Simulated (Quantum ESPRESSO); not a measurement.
```
CELL_PARAMETERS angstrom
      2.91224     1.68139     4.78118
     -2.91224     1.68139     4.78118
      0.00000    -3.36277     4.78118
ATOMIC_POSITIONS crystal
  Ca 0.50000 0.50000 0.50000
  Ti 0.00000 0.00000 0.00000
  F  0.77292 0.77292 0.22789
  F  0.22708 0.22708 0.77211
  F  0.22789 0.77292 0.77292
  F  0.77211 0.22708 0.22708
  F  0.77292 0.22789 0.77292
  F  0.22708 0.77211 0.22708
```
The cell comes from the Materials Project (a computed structure). It is CaTiF6 in R-3m; whether this form has been observed was not checked. Stability against distortions was not tested. Forces on the atoms reach 0.15 eV/Å at this level. The run has no spin polarisation.

A lattice sum over point charges, one formal value an element (Ca +2, Ti +4, F -1), with no Sternheimer factor, costs far less than a self-consistent run. Taken along the main axis of each site's self-consistent tensor, it gives:

```
site                        V along that axis, point charges (a.u.)
--------------------------  ---------------------------------------
F (atoms 3, 4, 5, 6, 7, 8)                                    0.200
```

Problem. How do the values of a PBE PAW density (pw.x of a modified build of Quantum ESPRESSO, JTH datasets) with the all-electron reconstruction of Petrilli and co-workers compare?

Solution. 
```csv
site,"Vzz, PAW (a.u.)",PAW over point charges
F,0.644,3.2
```
  Cores are frozen. Against all-electron runs on small test molecules, this scheme's |Vzz| missed by −6 to +4 % (−29 % in KF) on F.
